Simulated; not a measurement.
As2Ru in space group Pnnm (No. 58; Ru on 2a, As on 4g) at seven volumes, PBE in a plane-wave PAW code, shape and atoms relaxed at each. One row is withheld.

```
V (Å³/atom)  P (GPa)
-----------  -------
15.616         17.48
16.131         10.62
16.646          4.85
17.161          0.00
17.676         -4.07
18.191             ?
18.705        -10.35
```

Fit the shown pressures and predict the withheld one.

Third-order Birch–Murnaghan: P = (3/2)B₀(x^(7/2) − x^(5/2))[1 + (3/4)(B′ − 4)(x − 1)] with x = (V₀/V)^(2/3). Least squares on the six rows gives V₀ = 17.162 Å³/atom, B₀ = 147.7 GPa, B′ = 4.79. At V = 18.191, x = 0.9619 and P = -7.48 GPa. The run itself gave -7.49 GPa.

The workflow started from an entry of the Crystallography Open Database (COD). Whether it is the stable phase at ambient conditions was not checked. The PBE relaxation kept the symmetry of its start; its stability against distortions is not shown here. The run is not spin-polarised.

Potentials: the later of the program's two PAW sets.
